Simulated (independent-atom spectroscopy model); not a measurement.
Neutron scattering length density of MnAs

Material: MnAs, density 7.514 g/cm³ (from a DFT-relaxed cell). Computed from tabulated neutron scattering lengths and cross sections; absorption goes as the wavelength, and magnetic scattering is left out.

Wavelength 6 Å.

- Scattering length density: 0.986 × 10⁻⁶ Å⁻²
- Critical q: 0.00704 Å⁻¹
- Absorption coefficient: 2.07 cm⁻¹
- Incoherent coefficient: 0.0160 cm⁻¹
- N × coherent cross section (no crystal structure): 0.251 cm⁻¹
- 1/e length, absorption and incoherent: 4.79 mm
- X-ray scattering length density at Cu Kα (rₑNΣf₁, Henke): 55.5 × 10⁻⁶ Å⁻²
